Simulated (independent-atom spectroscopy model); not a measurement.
LaGeIr: electron-excited X-ray lines

Material: LaGeIr, density 9.843 g/cm³ (from a DFT-relaxed cell). Line intensities are computed for a thin foil, without absorption or detector efficiency. Only a fixed set of main lines is modelled (Kα, Kβ; from Sc Lℓ, Lη, Lα, Lβ1-4,6,15, Lγ1-3; from Gd Mα and Mβ, which are rough), and Siegbahn partners within 80 eV are merged at their weighted mean. Lines under 0.5 % are left out.

Conditions: 200 keV beam, spectrum up to 20 keV.

```tsv
energy (keV)	assignment	relative intensity
1.037	Ge Lℓ	3.1
1.068	Ge Lη	1.2
1.188	Ge Lα1,2	62.9
1.219	Ge Lβ1	26.6
1.291	Ge Lβ3,4	3.5
1.979	Ir Mα1,2	100.0
2.052	Ir Mβ	38.7
4.121	La Lℓ	2.3
4.529	La Lη	0.71
4.649	La Lα1,2	58.3
5.042	La Lβ1	25.8
5.062	La Lβ4	4.0
5.143	La Lβ3	6.1
5.212	La Lβ6	0.52
5.384	La Lβ2,15	9.5
5.792	La Lγ1	4.3
6.069	La Lγ2,3	2.3
8.041	Ir Lℓ	3.0
9.167	Ir Lα1,2	62.7
9.650	Ir Lη	0.63
9.876	Ge Kα1,2	52.9
10.510	Ir Lβ4	4.0
10.525	Ir Lβ6	0.74
10.708	Ir Lβ1	23.5
10.868	Ir Lβ3	4.8
10.919	Ir Lβ2,15	11.4
10.980	Ge Kβ1,3	7.6
12.513	Ir Lγ1	4.5
12.841	Ir Lγ2	1.0
12.924	Ir Lγ3	1.3
```
